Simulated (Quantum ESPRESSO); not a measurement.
Field gradients of K$_{2}$GeF$_{6}$ from a PBE PAW density (pw.x of a modified build of Quantum ESPRESSO, JTH datasets) with the all-electron reconstruction of Petrilli and co-workers. The input of pw.x:

```
&CONTROL
  calculation = 'scf'
  prefix = 'x'
  pseudo_dir = './pseudo'
  outdir = './out'
  tprnfor = .true.
/
&SYSTEM
  ibrav = 0
  nat = 18
  ntyp = 3
  ecutwfc = 45
  ecutrho = 180
  occupations = 'fixed'
  nbnd = 78
/
&ELECTRONS
  conv_thr = 1e-11
/
ATOMIC_SPECIES
K 39.098 K.GGA_PBE-JTH.UPF
Ge 72.630 Ge.GGA_PBE-JTH.UPF
F 18.998 F.GGA_PBE-JTH.UPF
CELL_PARAMETERS angstrom
    5.685050120471     0.000000000000     0.000000000000
   -2.842525060235     4.923397826115     0.000000000000
    0.000000000000     0.000000000000     9.226840000000
ATOMIC_POSITIONS crystal
K      0.000000000000     0.000000000000     0.097290000000
K      0.000000000000     0.000000000000     0.597290000000
K      0.666666666667     0.333333333333     0.373400000000
K      0.333333333333     0.666666666667     0.873400000000
Ge     0.666666666667     0.333333333333     0.757370000000
Ge     0.333333333333     0.666666666667     0.257370000000
F      0.517690000000     0.482310000000     0.641880000000
F      0.035380000000     0.517690000000     0.141880000000
F      0.517690000000     0.035380000000     0.641880000000
F      0.482310000000     0.517690000000     0.141880000000
F      0.964620000000     0.482310000000     0.641880000000
F      0.482310000000     0.964620000000     0.141880000000
F      0.180220000000     0.819780000000     0.365440000000
F      0.360440000000     0.180220000000     0.865440000000
F      0.180220000000     0.360440000000     0.365440000000
F      0.819780000000     0.180220000000     0.865440000000
F      0.639560000000     0.819780000000     0.365440000000
F      0.819780000000     0.639560000000     0.865440000000
K_POINTS automatic
5 5 3 0 0 0
```
The cell comes from the Materials Project (a computed structure). It is K2GeF6 in P6₃mc; whether this form has been observed was not checked. Stability against distortions was not tested. Forces on the atoms reach 0.32 eV/Å at this level.

Vzz is the sum of three terms, each taken along its main axis: the smooth valence density, the ions (nucleus and frozen core) with the augmentation charges of all other spheres, and the all-electron minus smooth density in the atom's own sphere. The split hangs on the datasets.  Cores are frozen. Against all-electron runs on small test molecules, this scheme's |Vzz| missed by +10 % on K, −6 to +4 % (−29 % in KF) on F. Ge had no test against all-electron runs.

| site | smooth valence density | ions and other spheres | own sphere | Vzz (a.u.) |
|---|---|---|---|---|
| K1 (atoms 1, 2) | 0.034 | -0.031 | [?] | [?] |
| K2 (atoms 3, 4) | 0.006 | -0.008 | [?] | [?] |
| Ge (atoms 5, 6) | 0.036 | -0.035 | [?] | [?] |
| F1 (atoms 7, 8, 9, 10, 11, 12) | -0.054 | 0.282 | [?] | [?] |
| F2 (atoms 13, 14, 15, 16, 17, 18) | -0.089 | 0.339 | [?] | [?] |

**Question.** Some entries are withheld; supply them.

**Answer.** 
- K1 (atoms 1, 2), own sphere: 0.048
- K1 (atoms 1, 2), Vzz (a.u.): 0.052
- K2 (atoms 3, 4), own sphere: -0.025
- K2 (atoms 3, 4), Vzz (a.u.): -0.027
- Ge (atoms 5, 6), own sphere: 0.050
- Ge (atoms 5, 6), Vzz (a.u.): 0.051
- F1 (atoms 7, 8, 9, 10, 11, 12), own sphere: 1.055
- F1 (atoms 7, 8, 9, 10, 11, 12), Vzz (a.u.): 1.282
- F2 (atoms 13, 14, 15, 16, 17, 18), own sphere: 1.167
- F2 (atoms 13, 14, 15, 16, 17, 18), Vzz (a.u.): 1.418
